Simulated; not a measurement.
A starting guess for MgF$_{2}$:

```xyz
3
Lattice="3.0500 0.0000 0.0000 -1.5250 2.6414 0.0000 0.0000 0.0000 4.4500" Properties=species:S:1:pos:R:3 pbc="T T T"
Mg     0.0000     0.0000     0.0000
F      0.0000     1.7609     0.9790
F      1.5250     0.8805     3.4710
```

Q: What pressure and largest force component does PBE+D3(BJ) in a plane-wave PAW code find here?

A: 0.6 GPa and 0.24 eV/Å.

Q: Cell and atoms are relaxed under the start's symmetry. What changes?

A: The volume grows by 2.0 % and the energy changes by -5 meV/atom; space group P-3m1. Structure at the end of this first relaxation, on a 9×9×6 k-mesh:
```xyz
3
Lattice="3.0946 0.0000 0.0000 -1.5473 2.6800 0.0000 0.0000 0.0000 4.4098" Properties=species:S:1:pos:R:3 pbc="T T T"
Mg     0.0000     0.0000     0.0000
F      0.0000     1.7867     0.9414
F      1.5473     0.8933     3.4683
```

The start of the workflow was typed in or built on a structure type; neither database checked (COD, Materials Project) lists it. It is not the phase usual at ambient conditions (space group No. 136). The cell was relaxed with PBE+D3(BJ) under the symmetry of its start; its stability against distortions is not shown here.

Potentials: the earlier of the program's two PAW sets.
